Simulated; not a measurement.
KI (rock salt, Fm-3m) under volume change, HSE06 in a plane-wave PAW code, scaled uniformly.

```json
[
 {"V (Å³/atom)": "41.472", "E − E(relaxed) (meV/atom)": "…", "P (GPa)": "…", "gap on the k-mesh (eV)": "…"},
 {"V (Å³/atom)": "42.839", "E − E(relaxed) (meV/atom)": "6.4", "P (GPa)": "0.80", "gap on the k-mesh (eV)": "5.04"},
 {"V (Å³/atom)": "44.206", "E − E(relaxed) (meV/atom)": "1.5", "P (GPa)": "0.36", "gap on the k-mesh (eV)": "4.96"},
 {"V (Å³/atom)": "45.573", "E − E(relaxed) (meV/atom)": "0.0", "P (GPa)": "0.00", "gap on the k-mesh (eV)": "4.88"},
 {"V (Å³/atom)": "46.941", "E − E(relaxed) (meV/atom)": "1.3", "P (GPa)": "-0.31", "gap on the k-mesh (eV)": "4.81"},
 {"V (Å³/atom)": "48.308", "E − E(relaxed) (meV/atom)": "5.1", "P (GPa)": "-0.56", "gap on the k-mesh (eV)": "4.75"},
 {"V (Å³/atom)": "49.675", "E − E(relaxed) (meV/atom)": "…", "P (GPa)": "…", "gap on the k-mesh (eV)": "…"}
]
```

Q: Fill in the missing entries.

A: 
- 41.472, E − E(relaxed) (meV/atom): 15.4
- 41.472, P (GPa): 1.32
- 41.472, gap on the k-mesh (eV): 5.13
- 49.675, E − E(relaxed) (meV/atom): 10.8
- 49.675, P (GPa): -0.78
- 49.675, gap on the k-mesh (eV): 4.68

Q: What does a third-order Birch–Murnaghan fit give for V₀, B₀ and B′?

A: V₀ = 45.57 Å³/atom, B₀ = 11.1 GPa, B′ = 4.9.

Q: How does the gap respond to pressure near equilibrium?

A: dE_g/d ln V ≈ -2.4 eV, so dE_g/dP = −(dE_g/d ln V)/B₀ ≈ 220 meV/GPa (for the gap sampled on this mesh).

Symmetry was held in the HSE06 relaxation. Spin–orbit coupling is left out wherever it is not named.

Potentials: the later of the program's two PAW sets.
